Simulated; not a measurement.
# How far is this Si5W from the hull?

The calculation used DFT PBE, scalar-relativistic, plane waves, PAW. Settings: cutoff 420 eV, Γ-centred meshes spaced at most about 0.3 Å⁻¹, and about 0.25 Å⁻¹ or finer for metals (2π included), Gaussian smearing. No spin polarisation.

Formation energies are uncorrected and refer to the elements' standard structures at the same level.

All energies are static (0 K, no zero-point motion). Spin–orbit coupling, which can matter for W, is left out.

The competitors are the elements and 5 reference phases of this chemical system (from databases or known types: Si2W, Si2W3, Si3W5, SiW, SiW3), relaxed at the same level; other known phases may be missing.

The candidate was reached from: random cell.

```cif
data_structure
_symmetry_space_group_name_H-M 'I4/mmm'
_symmetry_Int_Tables_number 139
_cell_length_a 7.0976
_cell_length_b 7.0976
_cell_length_c 4.7229
_cell_angle_alpha 90.000
_cell_angle_beta 90.000
_cell_angle_gamma 90.000
_cell_volume 237.92
loop_
_atom_site_label
_atom_site_type_symbol
_atom_site_symmetry_multiplicity
_atom_site_Wyckoff_symbol
_atom_site_fract_x
_atom_site_fract_y
_atom_site_fract_z
_atom_site_occupancy
Si1 Si 8 j 0.15914 0.50000 0.00000 1
Si2 Si 2 a 0.00000 0.00000 0.00000 1
W1 W 2 b 0.00000 0.00000 0.50000 1
```

Q: Where does it stand against these competitors?

A: Not stable. Its formation energy is 0.693 eV/atom. The lowest competing mixture at this composition is this:

| phase | space group | source | share of atoms | ΔE_f (eV/atom) |
| --- | --- | --- | --- | --- |
| Si | - | element | 0.5000 | -0.0007 |
| Si2W | I4/mmm (No. 139) | Materials Project | 0.5000 | -0.339 |

The lowest database cell of Si (-0.0007) lies slightly below the reference, hence the non-zero entry.

The mixture lies at -0.170 eV/atom, and the candidate lies 0.86 eV/atom above it. The candidate matches no cell in the subsets of the Crystallography Open Database and the Materials Project at hand. A phase this far over the hull is unlikely to be made. It holds Si–Si pairs (shortest 2.26 Å).
